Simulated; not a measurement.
Mo$_{2}$ZrC$_{2}$O$_{2}$:
```
CELL_PARAMETERS angstrom
      3.00790     0.00000     0.00000
     -1.50395     2.60492     0.00000
      0.00000     0.00000    42.00000
ATOMIC_POSITIONS crystal
  O  0.66667 0.33333 0.40766
  Mo 0.33333 0.66667 0.43544
  C  0.66667 0.33333 0.46540
  Zr 0.00000 0.00000 0.50000
  C  0.33333 0.66667 0.53460
  Mo 0.66667 0.33333 0.56456
  O  0.33333 0.66667 0.59234
```
The layer is periodic in x and y and isolated along z.

Relaxed with r²SCAN+D4. Special points in fractions of this cell's reciprocal vectors: Γ (0.000, 0.000, 0.000); M (0.500, 0.000, 0.000); K (0.333, 0.333, 0.000).

Question: List the band energies nearest the Fermi level at these points for the unnamed program at the r²SCAN+D4 level (PAW).

Answer: In eV from the Fermi level; about four levels below and three above (degenerate sets whole), none deeper than 8.9 eV; points with the same levels are listed once.

| k | below | above |
|---|---|---|
| Γ | -3.18 -3.18 -1.61 -0.51 | 0.02 0.02 0.76 |
| M | -2.60 -2.04 -2.00 -1.00 | 0.79 1.56 2.03 |
| K | -3.35 -3.35 -1.29 -1.18 | 0.58 0.58 2.40 2.40 |

Space group P-3m1 (ordered double-metal MXene-type). The layer was typed in or built on a layer type; whether it exists free-standing was not checked. The r²SCAN+D4 relaxation kept the symmetry of its start; whether a distortion lowers the energy is not shown. No spin polarisation was allowed. No Hubbard U is applied. A small band overlap can be real or an error of a semilocal functional. The Fermi level of a semimetal is unsure by some 0.05 eV on such meshes. Scalar-relativistic: spin–orbit coupling is off unless named, which matters more the heavier the elements.

Potentials: the later of the program's two PAW sets.
